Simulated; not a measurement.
The relaxed structure here is a generated cell of Sn2Pt: the first start was made by placing the elements on the sites of a structure type, and the end was not matched to a known phase here, so it may be hypothetical.

A relaxed structure of Sn2Pt. Space group P-62m (No. 189), AFLOW prototype A2B_hP9_189_fg_bc (C22, as in Fe2P). Calculation: PBE (plane waves to 420 eV, PAW, scalar-relativistic).

```cif
data_Pt3Sn6
_chemical_formula_sum 'Sn6 Pt3'
_space_group_name_H-M_alt 'P-62m'
_space_group_IT_number 189
_space_group_name_Hall 'P -6 -2'
_cell_length_a 7.45200
_cell_length_b 7.45200
_cell_length_c 4.10523
_cell_angle_alpha 90.000
_cell_angle_beta 90.000
_cell_angle_gamma 120.000
loop_
_atom_site_label
_atom_site_type_symbol
_atom_site_symmetry_multiplicity
_atom_site_Wyckoff_symbol
_atom_site_fract_x
_atom_site_fract_y
_atom_site_fract_z
_atom_site_occupancy
Sn1 Sn 3 f 0.00000 0.26463 0.00000 1
Sn2 Sn 3 g 0.39699 0.39699 0.50000 1
Pt1 Pt 1 b 0.00000 0.00000 0.50000 1
Pt2 Pt 2 c 0.33333 0.66667 0.00000 1
```

```json
{
  "volume_per_atom": "21.94 Å³",
  "band_gap": "no gap (metallic)",
  "Density of states at the Fermi level": "about 0.42 states/eV/atom (0.05 eV Fermi–Dirac broadening, 7×7×11 k-mesh)",
  "shortest_distances": "Pt–Sn 2.78 Å; Sn–Sn 3.25 Å",
  "k-mesh": "7×7×11"
}
```

Band energies at high-symmetry points (eV from the Fermi level; labels of this space group; no spin-orbit coupling), from −5 eV up to 4.9 eV:

| point | energies |
|---|---|
| Γ | -4.11 -4.09 -4.09 -3.80 -3.80 -3.73 -3.21 -3.21 -3.10 -2.87 -2.87 -2.68 -2.68 -2.65 -2.65 -1.76 -0.99 1.00 1.00 1.43 1.43 2.64 2.64 2.65 3.13 3.13 3.34 3.34 3.47 3.63 3.63 3.64 |
| M | -4.18 -3.94 -3.91 -3.89 -3.70 -3.52 -3.32 -3.18 -3.10 -3.07 -2.82 -2.66 -2.66 -2.36 -2.26 -1.80 -1.43 -0.34 0.01 0.40 0.88 0.98 2.04 2.42 2.56 2.93 3.15 3.66 4.46 4.65 4.82 |
| K | -4.78 -3.93 -3.93 -3.91 -3.91 -3.56 -3.56 -3.44 -3.38 -2.90 -2.90 -2.89 -2.71 -2.71 -2.64 -1.77 -1.77 -0.96 -0.25 -0.02 -0.02 0.25 0.83 0.83 2.45 2.83 2.83 3.88 4.34 4.34 4.60 4.60 |
| A | -4.73 -4.73 -4.59 -4.59 -4.50 -3.66 -3.57 -3.43 -3.43 -3.36 -3.36 -3.23 -3.23 -3.00 -2.63 -2.37 -2.37 -2.12 -1.88 -1.08 -1.08 -0.94 -0.94 2.16 2.24 3.45 3.45 3.76 3.76 |
| L | -4.36 -4.36 -4.31 -3.90 -3.66 -3.38 -3.18 -3.15 -3.11 -3.04 -2.81 -2.78 -2.54 -2.10 -2.05 -1.31 -1.04 -0.96 -0.32 0.18 0.81 0.82 0.90 1.40 2.02 2.29 2.48 4.09 4.78 4.85 |
| H | -4.63 -4.43 -4.38 -4.38 -3.43 -3.37 -3.37 -3.17 -2.99 -2.97 -2.97 -2.13 -2.12 -2.12 -1.49 -1.49 -1.47 -1.47 -1.35 1.31 1.47 1.47 1.54 1.54 2.23 2.61 2.67 2.67 2.96 2.96 2.98 |

No spin polarisation in the result.

The run could not lose the symmetry of its start: the end is stationary, and may be a saddle point rather than a minimum.
